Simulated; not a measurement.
Relaxation of a relaxed Si cell displaced along its unstable phonon at q = (½, 0, ½) of its primitive reciprocal cell (85i cm⁻¹), largest move 0.15 Å; 4 atoms in the cell, which starts as C222₁ (No. 20), oS8; a = 2.5905 Å, b = 8.9676 Å, c = 4.9078 Å, α = 90.00°, β = 90.00°, γ = 90.00°. All values below come from PBEsol (plane waves to 420 eV, PAW, scalar-relativistic). Γ-centred k-mesh 14×14×14 on the run's cell (coarser than for final values), Fermi–Dirac smearing 0.05 eV. This is the first round of the run.

The optimiser's lines from the output (shortened; P is positive under compression):

```
relax step   1: F+E_penalty+E_count = -2484.41900266 eV  Δ(F+E_penalty+E_count) = +0.000e0 eV  max|allowed force component| = 8.178e-2 eV/Å  Δτ_max = 0.0000 Å  P = +0.284 GPa  Ω = 57.005 Å³  (6 SCF iters, dr2 threshold 1.00e-7 eV, accepted)
relax step   2: F+E_penalty+E_count = -2484.42318963 eV  Δ(F+E_penalty+E_count) = -4.187e-3 eV  max|allowed force component| = 9.073e-2 eV/Å  Δτ_max = 0.0174 Å  P = +0.020 GPa  Ω = 57.182 Å³  (6 SCF iters, dr2 threshold 4.00e-7 eV, accepted)
relax step   3: F+E_penalty+E_count = -2484.45545483 eV  Δ(F+E_penalty+E_count) = -3.227e-2 eV  max|allowed force component| = 1.154e-1 eV/Å  Δτ_max = 0.1972 Å  P = -1.556 GPa  Ω = 58.453 Å³  (6 SCF iters, dr2 threshold 4.00e-7 eV, accepted)
relax step   4: F+E_penalty+E_count = -2484.48996215 eV  Δ(F+E_penalty+E_count) = -3.451e-2 eV  max|allowed force component| = 2.778e-2 eV/Å  Δτ_max = 0.2000 Å  P = -1.323 GPa  Ω = 58.323 Å³  (6 SCF iters, dr2 threshold 4.00e-7 eV, accepted)
relax step   5: F+E_penalty+E_count = -2484.50150042 eV  Δ(F+E_penalty+E_count) = -1.154e-2 eV  max|allowed force component| = 1.475e-2 eV/Å  Δτ_max = 0.0860 Å  P = -0.485 GPa  Ω = 57.733 Å³  (6 SCF iters, dr2 threshold 4.00e-7 eV, accepted)
relax step   6: F+E_penalty+E_count = -2484.47859030 eV  Δ(F+E_penalty+E_count) = +2.291e-2 eV  max|allowed force component| = 1.177e-1 eV/Å  Δτ_max = 0.1967 Å  P = +2.382 GPa  Ω = 56.059 Å³  (6 SCF iters, dr2 threshold 4.00e-7 eV, rejected (line search))
relax step   7: F+E_penalty+E_count = -2484.51389017 eV  Δ(F+E_penalty+E_count) = -1.239e-2 eV  max|allowed force component| = 1.323e-2 eV/Å  Δτ_max = 0.0139 Å  P = +0.209 GPa  Ω = 57.237 Å³  (8 SCF iters, accepted)
relax step   8: F+E_penalty+E_count = -2484.51420923 eV  Δ(F+E_penalty+E_count) = -3.191e-4 eV  max|allowed force component| = 1.632e-2 eV/Å  Δτ_max = 0.0047 Å  P = -0.107 GPa  Ω = 57.411 Å³  (6 SCF iters, dr2 threshold 4.00e-7 eV, accepted)
relax step   9: F+E_penalty+E_count = -2484.51428877 eV  Δ(F+E_penalty+E_count) = -7.954e-5 eV  max|allowed force component| = 6.522e-3 eV/Å  Δτ_max = 0.0062 Å  P = +0.035 GPa  Ω = 57.329 Å³  (6 SCF iters, dr2 threshold 9.34e-8 eV, accepted)
relax step  10: F+E_penalty+E_count = -2484.51431232 eV  Δ(F+E_penalty+E_count) = -2.356e-5 eV  max|allowed force component| = 3.503e-3 eV/Å  Δτ_max = 0.0016 Å  P = +0.003 GPa  Ω = 57.344 Å³  (6 SCF iters, dr2 threshold 4.80e-8 eV, accepted)
relax step  11: F+E_penalty+E_count = -2484.51431602 eV  Δ(F+E_penalty+E_count) = -3.693e-6 eV  max|allowed force component| = 1.993e-4 eV/Å  Δτ_max = 0.0009 Å  P = +0.001 GPa  Ω = 57.346 Å³  (6 SCF iters, dr2 threshold 1.28e-9 eV, accepted)
relax step  12: F+E_penalty+E_count = -2484.51434138 eV  Δ(F+E_penalty+E_count) = -2.536e-5 eV  max|allowed force component| = 2.088e-4 eV/Å  Δτ_max = 0.0000 Å  P = +0.002 GPa  Ω = 57.346 Å³  stress off target by 3.18e-3 GPa  SCF on the basis re-selected at this cell (its energy is not comparable with the rows above)  (8 SCF iters)
```

From the first to the last row the energy changes by -0.02 eV/atom and the volume by +0.6 %. The last row is marked as not comparable with the walk above it, whose basis was carried along; it does compare with step 1, since both stand on a basis selected at the nominal cutoff for their own cell.

Step 6 was rejected by the optimiser.

Later rounds, restarted from the end of this one on a renewed k-mesh, logged 6 more steps and released under 0.01 eV/atom more. The final structure after all rounds: Cmcm (No. 63), oS8; a = 2.565 Å, b = 8.778 Å, c = 5.094 Å, α = β = γ = 90.00°. Between re-selections the logged energies stand on a plane-wave basis carried along with the cell. No spin polarisation in the result.

The run could not lose the symmetry of its start: the end is stationary, and may be a saddle point rather than a minimum.

The relaxed structure here is a generated cell of Si: the first start was made by placing the elements on the sites of a structure type, and the end was not matched to a known phase here, so it may be hypothetical. Known forms of Si include space group No. 227.
